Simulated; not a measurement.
Li3NdAs2:
```
CELL_PARAMETERS angstrom
      4.29579     0.00000     0.00000
     -2.14789     3.72026     0.00000
      0.00000     0.00000     6.94031
ATOMIC_POSITIONS crystal
  Li 0.00000 0.00000 0.50000
  Li 0.66667 0.33333 0.35826
  Li 0.33333 0.66667 0.64174
  Nd 0.00000 0.00000 0.00000
  As 0.33333 0.66667 0.25618
  As 0.66667 0.33333 0.74382
```
The run started spin-polarised and ended ferromagnetic.

Relaxed with r²SCAN. Special points in fractions of this cell's reciprocal vectors: Γ (0.000, 0.000, 0.000); M (0.500, 0.000, 0.000); K (0.333, 0.333, 0.000); A (0.000, 0.000, 0.500); L (0.500, 0.000, 0.500); H (0.333, 0.333, 0.500).

List the band energies nearest the valence-band maximum at these points for r²SCAN (plane waves, PAW).

In eV from the valence-band maximum; about four levels below and three above (degenerate sets whole), none deeper than 8.9 eV; points with the same levels are listed once.

```csv
k,below,above
Γ ↑,-1.45 -1.45 -0.35 -0.35 -0.32,1.30 1.30 1.38
M ↑,-1.65 -1.49 -1.46 -1.23,0.62 0.66 0.72
K ↑,-1.63 -1.59 -1.47 -1.47,0.62 0.63 0.63
A ↑,-1.26 -1.26 -0.62 -0.62,0.76 1.09 1.09
L ↑,-1.73 -1.65 -0.50 -0.38,0.62 0.74 0.83 0.83
H ↑,-1.81 -1.81 -1.60 -1.18 -1.18,0.60 0.62 0.62
Γ ↓,-1.40 -1.40 -0.11 -0.11 0.00,1.97 2.50 2.50 2.50
M ↓,-1.83 -1.82 -1.59 -1.41,1.48 1.99 2.14
K ↓,-2.70 -2.70 -1.56 -1.54 -1.54,2.07 2.07 2.11
A ↓,-1.19 -1.19 -0.49 -0.49,1.92 2.25 2.40 2.40
L ↓,-2.14 -2.06 -0.63 -0.46,1.10 1.90 2.15
H ↓,-2.62 -2.58 -1.35 -1.35,2.00 2.00 2.10
```

Space group P-3m1. The first step of the workflow began from a Materials Project structure, measured or hypothetical; the Crystallography Open Database copy checked does not list it. Its standing as an ambient phase is unchecked. The cell was relaxed with r²SCAN under the symmetry of its start; its stability against distortions is not shown here. Magnetic state: ferromagnetic, the only order run, not a proven ground state. The cell computed holds one magnetic atom, so no antiferromagnetic order was within reach. Caveat: open 4f shells can settle in a state that is not the lowest. Other orbital occupations within this spin state were not tried. No Hubbard U is applied. Spin–orbit coupling is left out wherever it is not named.

Potentials: the later of the program's two PAW sets.
